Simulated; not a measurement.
FeCo (CsCl type)

```xyz
2
Lattice="2.8387 0.0000 0.0000 0.0000 2.8387 0.0000 0.0000 0.0000 2.8387" Properties=species:S:1:pos:R:3 pbc="T T T"
Fe     0.0000     0.0000     0.0000
Co     1.4193     1.4193     1.4193
```

In each cell atom 1 (Fe, nearest neighbour Co at 2.458 Å; its periodic images, 2.8 Å or more away, move with it) moves by s·(0.000, 0.000, 1.000) (along Cartesian z), the rest being held.

All values below come from r2SCAN (plane waves to 500 eV, PAW, scalar-relativistic). k mesh 13×13×13 (Γ-centred), Fermi-Dirac smearing 0.05 eV. Energies are smeared free energies. With partly filled bands, energies and forces of such displacements shift with the k mesh and the smearing. On this mesh the relaxed cell isn't quite at rest: it carries a pressure of 0.1 GPa (compression positive) at the zero of the scan. FeCo was relaxed with its symmetry unable to fall. Relaxed FeCo ends ferromagnetic. Other magnetic orders were not checked, so this need not be the ground state. ΔE is measured from the undisplaced structure. The last digit holds for this mesh only.

```
s (Å)   ΔE (meV/cell)
------  -------------
-0.490          954.8
-0.392          624.8
-0.294          356.2
-0.196          158.9
-0.098           39.8
0.000             0.0
0.098            39.8
0.196           158.9
0.294           356.2
0.392           624.8
0.490           954.8
```

**Question.** What force constant k = d²E/ds² at s = 0 does the table give?

**Answer.** 8.3 eV/Å². It is the second difference of the nearest points, corrected with the next pair.

**Question.** With k = 8.28 eV/Å² from the forces, is the well harmonic out to s = 0.490 Å?

**Answer.** ½ks² = 994 meV/cell against the computed 955 meV/cell, so the well is close to harmonic there.

(A displaced cell: forces are minus the slopes of the energy, force constants its curvatures, and phonons follow from these.)
